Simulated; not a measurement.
A: Zr₃N₄ (space group Fd-3m), a = b = c = 9.083 Å, α = β = γ = 90.00°
B: GeSe (rock salt), a = 5.5610 Å, b = 5.5610 Å, c = 5.5610 Å, α = 90.00°, β = 90.00°, γ = 90.00°
C: Cu(IrS$_{2}$)$_{2}$ (spinel), a = b = c = 9.7826 Å, α = β = γ = 90.00°
D: CaF2 (fluorite), a = b = c = 5.420 Å, α = β = γ = 90.00°

Scan: energy against volume (even scaling of the relaxed cell, symmetry kept). All come from one method, each on a k mesh of its own. All were relaxed with their symmetry unable to fall. Cu(IrS2)2 is run without spin polarisation. Spin-orbit coupling is left out. The relaxation of CaF2 began in Pca2_1 and ended in this group. This structure of GeSe comes from the Materials Project and wasn't matched to a measured cell, so whether it has been observed is unchecked; the measured ambient cells at hand have space group No. 62. This structure of Zr3N4 comes from the Materials Project and wasn't matched to a measured cell, so whether it has been observed is unchecked; the measured ambient cells at hand have space group No. 220. Zr3N4 is run without spin polarisation.

Rank these by bulk modulus (fitted) (lowest first), as PBEsol (plane waves to 420 eV, PAW, scalar-relativistic) gives it.

B (66.4 GPa), D (86.4 GPa), C (129 GPa), A (217 GPa)

(Under strain, the slope of the energy per volume gives the stress and its curvature an elastic modulus.)
